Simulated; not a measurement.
## Sc: one input, then a changed one

Structure from Materials Project entry mp-1064244 (possibly hypothetical), not relaxed further.

First run: DFT, r2SCAN, PAW with the program's default frozen-core files, scalar-relativistic.

Command: `dft run input.yaml --threads 1 --pin off --max-ram 4096MiB --backend cpu --events-out ev --progress --plain --runs-dir out` The run took about 73 s on 1 thread of a shared machine.

```yaml
crystal:
  lattice:
    - [5.422676, 0.0, 0.0]
    - [0.0, 5.422676, 0.0]
    - [0.0, 0.0, 3.435206]
  atoms:
    - { symbol: Sc, position: [0.5, 0.5, 0.0] }
    - { symbol: Sc, position: [0.0, 0.0, 0.0] }
    - { symbol: Sc, position: [0.5, 0.0, 0.532664] }
    - { symbol: Sc, position: [0.0, 0.5, 0.467336] }
kpoints:
  mp_grid: { grid: [7, 7, 11] }
  band_path:
    path:
      - [0.0, 0.0, 0.0]
      - [0.0, 0.5, 0.0]
      - [0.5, 0.5, 0.0]
      - [0.0, 0.0, 0.0]
      - [0.0, 0.0, 0.5]
      - [0.0, 0.5, 0.5]
      - [0.5, 0.5, 0.5]
      - [0.0, 0.0, 0.5]
      - [0.0, 0.5, 0.0]
    npoints: 14
scf:
  occupations: { method: fermi_dirac, width: 0.03 }
hamiltonian:
  xc: r2scan
  pseudopotentials: { kind: paw }
output:
  forces: true
  stress: true
  eigenvalues: true
  efg: { contact_densities: true }
  populations: true
  bader: true
  dos: { projected: true, de: 0.2, e_range: [-14, 8] }
  write_density: true
  write_potential: true
  elf: true
  volumetric_format: npy
```

Result: converged; pressure -0.47 GPa; largest force 0.162 eV/Å; no gap on the k mesh; 8 SCF iterations.

The input is then changed:

```diff
@@ -26,5 +26,5 @@
   occupations: { method: fermi_dirac, width: 0.03 }
 hamiltonian:
-  xc: r2scan
+  xc: pbesol
   pseudopotentials: { kind: paw }
 output:
@@ -34,9 +34,4 @@
   efg: { contact_densities: true }
   populations: true
-  bader: true
-  dos: { projected: true, de: 0.2, e_range: [-14, 8] }
-  write_density: true
-  write_potential: true
-  elf: true
-  volumetric_format: npy
+accuracy: low
```

Problem. Predict the outcome of the changed run.

Solution. It converged; pressure -3.01 GPa; largest force 0.195 eV/Å; no gap on the k mesh; 6 SCF iterations.

The results part of its log:

```
SCF 1 converged in 6 iterations: F = -8444.957527 eV  dr2 = 1.41e-8
  greatest PAW one-centre occupation: 0.998 electrons in one spin orbital (limit 2), on the Sc atom at site 1 (counted from 0), in its partial waves of l = 0
NSCF: frozen V_eff on 113 k-points
SCF converged after 6 iterations
Free energy (F): -8444.957527 eV
Harris-Foulkes:  -8444.957527 eV  (|F-HF|=8.00e-9)
Internal energy: -8444.926325 eV  (E = F + TS)
E sigma→0 (E₀):  -8444.941926 eV
Entropy (-TS):   -0.031201 eV (-7.800 meV/atom)
Fermi energy:    8.976981 eV
--- Per-component energies (eV) ---
  E_band       = -690.361223
  E_kinetic    = 1037.816678
  E_local      = -3414.986651  (includes V_loc(G=0)·N_el)
  E_nonlocal   = 336.912824
  E_hartree    = 1161.856216
  E_xc         = -410.730518
  E_vxc        = -510.661225  (∫ρ·V_xc dr)
  E_paw        = -3727.783601  (= ΣΔE_a)
  E_vpaw       = -463.153601  (= ΣTr[D̂ρ^β])
  E_aug_tail   = 0.000040  (compensation charges beyond the density's cutoff)
  E_ewald      = -3428.527413
  E_core_change = 0.516100  (= ΣΔE_core)
  E_smearing   = -0.031201  (= −TS)
  E_closure    = 0.000000  (closes the sum)
  Σ components = -8444.957527   (vs F -8444.957527, Δ=0.00e0)
--- Forces (eV/Å), atoms counted from 1 ---
  atom   1  Sc     0.00000000     0.00000000    -0.00000000
  atom   2  Sc    -0.00000000     0.00000000     0.00000000
  atom   3  Sc     0.00000000     0.00000000    -0.19456568
  atom   4  Sc    -0.00000000     0.00000000     0.19456568
  max |Σ_I F_I| component: 2.78e-17 eV/Å
--- Stress (GPa, compression-positive) ---
       -3.121903      -0.000000       0.000000
       -0.000000      -3.121903       0.000000
        0.000000       0.000000      -2.774920
  P = ⅓ Tr σ = -3.0062 GPa (-30.062 kbar)
--- PAW observables at the nuclei: V_zz in 10²¹ V/m², potentials from the cell's mean, atoms counted from 1 ---
  atom   1  Sc V_zz =    +0.760124   η = 0.0000   by run symmetry: allowed
            electrostatic potential = -2367.753099 V   contact ρ = 48432.221741 e/Å³
  atom   2  Sc V_zz =    +0.760124   η = 0.0000   by run symmetry: allowed
            electrostatic potential = -2367.753099 V   contact ρ = 48432.221741 e/Å³
  atom   3  Sc V_zz =    +0.719863   η = 0.0000   by run symmetry: allowed
            electrostatic potential = -2367.752851 V   contact ρ = 48432.128664 e/Å³
  atom   4  Sc V_zz =    +0.719863   η = 0.0000   by run symmetry: allowed
            electrostatic potential = -2367.752851 V   contact ρ = 48432.128664 e/Å³
--- Band table (eV; the first three rows and the last of 60) ---
  k-point 0: bands = ["-40.4438", "-40.3926", "-40.3856", "-40.3439", "-19.3322", "-19.3322", "-19.2409", "-19.2409", "-19.1297", "-19.0294", "-19.0187", "-18.9567", "-18.9567", "-18.9407", "-18.9407", "-18.9294", "3.8018", "7.1497", "7.1500", "7.7106", "7.9580", "9.0540", "9.0540", "9.8567", "9.8567", "9.9598", "10.6842"]
  k-point 1: bands = ["-40.4410", "-40.3918", "-40.3848", "-40.3450", "-19.3237", "-19.3237", "-19.2346", "-19.2346", "-19.1361", "-19.0398", "-19.0291", "-18.9613", "-18.9613", "-18.9471", "-18.9471", "-18.9442", "3.9278", "7.2690", "7.2697", "7.7850", "8.0176", "8.9948", "8.9948", "9.7689", "9.7689", "10.0113", "10.6291"]
  k-point 2: bands = ["-40.4332", "-40.3895", "-40.3826", "-40.3482", "-19.2992", "-19.2992", "-19.2166", "-19.2166", "-19.1525", "-19.0676", "-19.0569", "-18.9848", "-18.9755", "-18.9755", "-18.9658", "-18.9658", "4.2965", "7.6045", "7.6068", "8.0053", "8.1451", "8.8547", "8.8547", "9.5380", "9.5380", "10.1631", "10.4908"]
  k-point 59: bands = ["-40.3858", "-40.3845", "-40.3776", "-40.3765", "-19.3130", "-19.3096", "-19.3059", "-19.3017", "-19.0957", "-19.0868", "-19.0842", "-19.0742", "-18.9773", "-18.9727", "-18.9699", "-18.9653", "7.1783", "7.3256", "7.3322", "7.3711", "8.9817", "8.9999", "9.0585", "9.0896", "9.5059", "9.5318", "9.5898"]
--- Löwdin populations: 4 sites ---
  site symbol       q [e]
     0     Sc     10.8451
     1     Sc     10.8451
     2     Sc     10.8493
     3     Sc     10.8493
  spilling = 0.013888 (of n_electrons = 44.000000)
```
